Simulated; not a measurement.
# Energy over volume and axial ratio for hypothetical GaN (CsCl type)

hypothetical GaN (CsCl type), conventional cell a = b = c = 2.703 Å, α = β = γ = 90.00°. The calculation uses the primitive cell of 2 atoms, to which meshes and values per cell refer.

The relaxed cell is deformed in two ways at once: its volume V is scaled, and at that volume it is stretched along z (the c axis of the conventional cell) so that c/a changes. Fractional atomic positions are held.

These are PBEsol (plane waves to 420 eV, PAW, scalar-relativistic) values and carry that method's errors. k mesh 17×17×17 (Γ-centred), Fermi-Dirac smearing 0.05 eV. E stands for the smeared free energy. Stress and pressure are positive under compression. With partly filled bands, the response to shear is sensitive to the k mesh, so small differences along c/a are uncertain. GaN was placed on the CsCl prototype; in this space group it isn't among the measured cells at hand, so it is a hypothetical phase, unless it forms under other conditions; the measured ambient cells at hand have space group No. 186 or 216. GaN was relaxed with its symmetry unable to fall. The zero of ΔE is the relaxed starting cell.

ΔE (kJ/mol of atoms), with V/V₀ across and (c/a)/(c/a)₀ down:

| (c/a)/(c/a)₀ \ V/V₀ | 0.960 | 0.980 | 1.000 | 1.020 | 1.040 |
|---|---|---|---|---|---|
| 0.920 | 3.5 | 2.7 | 2.4 | 2.5 | 3.0 |
| 0.960 | 1.5 | 0.8 | 0.6 | 0.8 | 1.3 |
| 1.000 | 0.9 | 0.2 | 0.0 | 0.2 | 0.8 |
| 1.040 | 1.5 | 0.9 | 0.7 | 0.8 | 1.4 |
| 1.080 | 4.2 | 3.4 | 3.0 | 3.1 | 3.6 |

σzz (GPa), with V/V₀ across and (c/a)/(c/a)₀ down:

```csv
(c/a)/(c/a)₀ \ V/V₀,0.960,0.980,1.000,1.020,1.040
0.920,19.0,14.1,9.7,5.8,2.3
0.960,13.3,9.0,5.1,1.6,-1.5
1.000,7.5,3.5,0.0,-3.2,-6.1
1.040,0.6,-2.9,-6.2,-9.0,-11.6
1.080,-8.9,-11.8,-14.3,-16.6,-18.6
```

Key numbers:

Lowest place on the grid: V/V₀ = 1.000, (c/a)/(c/a)₀ = 1.000 (0 meV/atom)
Highest place on the grid: V/V₀ = 0.960, (c/a)/(c/a)₀ = 1.080 (43 meV/atom)

(A scan under strain: stresses follow from slopes of the energy per volume, elastic moduli from its curvatures.)
